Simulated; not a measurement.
Os:
```
Os
1.0
    0.00000     2.75054     2.75054
    2.75054     0.00000     2.75054
    2.75054     2.75054     0.00000
Os
2
Direct
  0.00000   0.00000   0.00000
  0.25000   0.25000   0.25000
```

Relaxed with PBEsol. Special points in fractions of this cell's reciprocal vectors: Γ (0.000, 0.000, 0.000); X (0.500, 0.000, 0.500); U (0.625, 0.250, 0.625); K (0.375, 0.375, 0.750); L (0.500, 0.500, 0.500); W (0.500, 0.250, 0.750).

Question: List the band energies nearest the Fermi level at these points for PBEsol (plane waves, PAW).

Answer: In eV from the Fermi level; about four levels below and three above (degenerate sets whole), none deeper than 8.9 eV; points with the same levels are listed once.

| k | below | above |
|---|---|---|
| Γ | -3.61 -3.61 -3.61 -0.54 -0.54 -0.54 | 2.70 2.70 11.18 |
| X | -2.85 -2.85 -1.32 -1.32 | 2.31 2.31 3.49 3.49 |
| U | -3.03 -1.73 -1.72 -1.38 | 1.88 2.57 2.60 |
| L | -3.94 -3.94 -3.88 -3.88 -1.55 | 0.43 0.43 1.94 1.94 |
| W | -2.10 -2.10 -1.95 -1.95 | 2.86 2.86 2.88 2.88 |

Space group Fd-3m (diamond). The start of the workflow was typed in or built on a structure type; neither database checked (COD, Materials Project) lists it. It is not the phase usual at ambient conditions (space group No. 194). The cell was relaxed with PBEsol under the symmetry of its start; of distortions, only those at the zone centre were tested. No spin polarisation was allowed. Spin–orbit coupling is left out wherever it is not named.

Potentials: the earlier of the program's two PAW sets. The files were generated under PBE; for other functionals the program regenerates the frozen cores, and for LDA and PBEsol the local potential too.
